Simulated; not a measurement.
The relaxed structure here is a generated cell of MgB2: the first start was made by placing the elements on the sites of a structure type, and the end was not matched to a known phase here, so it may be hypothetical. Known forms of MgB2 include space group No. 191.

One stationary structure of MgB$_{2}$. Space group C2/c (No. 15). The numbers are results of PBE (plane waves to 420 eV, PAW, scalar-relativistic), not measurements.

Space group C2/c (No. 15); a = 5.4559 Å, b = 3.1128 Å, c = 15.1524 Å, α = γ = 90.00°, β = 98.52°

```csv
atom,site,symmetry,x,y,z
B,8f,1,0.2557,0.4285,0.0517
B,8f,1,0.0724,0.4397,0.4479
Mg,8f,1,0.1285,0.0568,0.6639
```
(The calculation used a cell of 12 atoms; values per cell refer to that cell.)

| Property | Value |
|---|---|
| Volume per atom | 10.60 Å³ |
| Density | 2.40 g/cm³ |
| Band gap | no gap (metallic) |
| Density of states at the Fermi level | about 0.19 states/eV/atom (0.05 eV Fermi–Dirac broadening, 17×17×3 k-mesh) |
| Shortest distances | B–B 1.78 Å; B–Mg 2.43 Å; Mg–Mg 3.11 Å |
| k-mesh | 17×17×3 |

Band energies at high-symmetry points (eV from the Fermi level; labels of this space group; no spin-orbit coupling), from −5 eV up to 5.0 eV:

```tsv
point	energies
Γ	-4.77 -3.23 -2.29 -2.29 -1.54 -1.54 -1.42 -1.37 0.21 1.04 1.05 2.67 3.36 3.37 5.00
C	-4.24 -4.16 -2.25 -2.07 -1.03 -0.97 0.87 1.28 1.31 1.97 2.10 2.41 3.76
C2	-4.24 -4.16 -2.25 -2.07 -1.03 -0.97 0.87 1.28 1.31 1.97 2.10 2.41 3.76
Y2	-4.27 -4.26 -3.03 -2.80 -2.61 -2.54 -1.05 -0.96 0.31 0.47 0.64 0.91 3.51 3.55 4.36 4.78
M2	-4.26 -4.26 -3.00 -3.00 -2.49 -2.49 -0.82 -0.82 -0.24 -0.24 1.35 1.35 3.56 3.56 3.98 3.98
D	-4.21 -4.21 -2.20 -2.20 -0.95 -0.95 1.17 1.17 1.39 1.39 2.32 2.32 4.71 4.71
D2	-4.21 -4.21 -2.20 -2.20 -0.95 -0.95 1.17 1.17 1.39 1.39 2.32 2.32 4.71 4.71
A	-3.99 -3.99 -2.29 -2.29 -1.54 -1.54 -1.41 -1.41 1.02 1.02 1.34 1.34 3.37 3.37
```

No spin polarisation in the result.

The run could not lose the symmetry of its start: the end is stationary, and may be a saddle point rather than a minimum.

It was reached from a disturbed copy of a C2/m (No. 12) cell, against which it lies -0.01 eV/atom.
